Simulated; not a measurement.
Ni2Si (Co2Si type, space group Pnma)

```
Ni2Si
1.0
    4.91562     0.00000     0.00000
    0.00000     3.69821     0.00000
    0.00000     0.00000     7.00799
Ni Si
8 4
Cartesian
  2.66542   0.92455   5.55385
  0.20761   0.92455   4.95814
  2.25020   2.77365   1.45414
  4.70801   2.77365   2.04986
  0.84295   0.92455   0.42236
  3.30076   0.92455   3.08164
  4.07267   2.77365   6.58563
  1.61486   2.77365   3.92636
  3.48165   0.92455   0.79475
  1.02384   0.92455   2.70924
  1.43397   2.77365   6.21324
  3.89178   2.77365   4.29875
```

The volume is varied about the relaxed value V₀ at fixed cell shape. The atoms relax within the cell's symmetry.

All values below come from PBEsol (plane waves to 420 eV, PAW, scalar-relativistic). k mesh 8×10×6 (Γ-centred), Fermi-Dirac smearing 0.05 eV. Energies are smeared free energies. Stress and pressure are positive under compression. With the shape held, the modulus is that of even scaling; a crystal free to change shape is softer. Ni2Si is run without spin polarisation. Ni2Si was relaxed with its symmetry unable to fall. Relaxed Ni2Si has the space group of a phase filed in the COD or a table of measured cells, and wasn't matched to it further. ΔE is measured from the relaxed starting cell. The last digit holds for this mesh only.

| V (Å³/atom) | ΔE (meV/atom) |
|---|---|
| 8.918 | 260.5 |
| 9.201 | 170.6 |
| 9.484 | 103.2 |
| 9.767 | 54.9 |
| 10.050 | 23.1 |
| 10.333 | 5.5 |
| 10.617 | 0.0 |
| 10.900 | 5.0 |
| 11.183 | 18.9 |
| 11.466 | 40.5 |
| 11.749 | 68.7 |
| 12.032 | withheld |
| 12.315 | 141.1 |

Question: Fit a third-order Birch-Murnaghan form (E₀, V₀, B₀, B₀′ free) to the given rows and predict ΔE at V = 12.032.

Answer: Least squares on the 12 given rows: ΔE = E₀ + (9V₀B₀/16)·y²·[2 + (B₀′ − 4)y], y = (V₀/V)^(2/3) − 1, with V₀ = 10.617 Å³/atom, B₀ = 220.6 GPa (160.2 GPa = 1 eV/Å³; the term in eV is multiplied by 1000), B₀′ = 4.69, E₀ = 0.05 meV/atom; root-mean-square residual 0.06 meV/atom. At 12.032 the fit gives 102.5 meV/atom; the calculation gives 102.5 meV/atom, the same to the digits shown. For the pressure the fit gives -20.6 GPa against the computed -20.6 GPa.

(Under strain, the slope of the energy per volume gives the stress and its curvature an elastic modulus.)
